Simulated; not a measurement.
# Lu₃Tl: reading a single point

```xyz
4
Lattice="0.0000 3.8728 3.8728 3.8728 0.0000 3.8728 3.8728 3.8728 0.0000" Properties=species:S:1:pos:R:3 pbc="T T T"
Tl    0.0000    0.0000    0.0000
Lu    1.9364    1.9364    1.9364
Lu    5.8092    5.8092    5.8092
Lu    3.8728    3.8728    3.8728
```

Single point with PBE, no spin polarisation. Cutoff 420 eV, PAW datasets, 8×8×8 Γ-centred k mesh, methfessel-paxton filling (width 0.1723 eV).

Problem. How is the charge shared?

Solution. Bader charges in e: Lu +0.03 to +0.72, Tl -1.47. In the mean Lu gives up most and Tl takes most.

Problem. Metal or insulator?

Solution. It is a metal, with about 6.5 states/eV a cell as the mean within 0.25 eV of the Fermi level, mostly Lu d (87 %).

Problem. Is it stable against the elements?

Solution. 0.05 eV an atom against the elements' usual phases (free molecules for gases, crystals otherwise, with no correction for O₂ or N₂), so at this geometry it isn't bound against them. Relaxing would lower it.

Problem. Is the cell too large or too small?

Solution. The pressure is -2.7 GPa (compression positive), so with the atoms held at these fractions the cell would first shrink.

Problem. Describe some of the short contacts.

Solution. Tl–Lu at 3.35 Å: least valence density 0.13 e/Å³ and ELF 0.15 there. Lu–Lu at 3.35 Å: least valence density 0.12 e/Å³ and ELF 0.19 there. Both are smooth PAW fields, read partly inside the augmentation spheres.

Origin: a known structure type with other elements, at an estimated volume, so it need not be a known compound. Caveats: many states at the Fermi level without spin polarisation, so a magnetic state may lie lower; wide smearing.

Timing: the run behind this (4 atoms in its input) needed 50 s (wall time) on one thread (processor not recorded). The program was a development build.
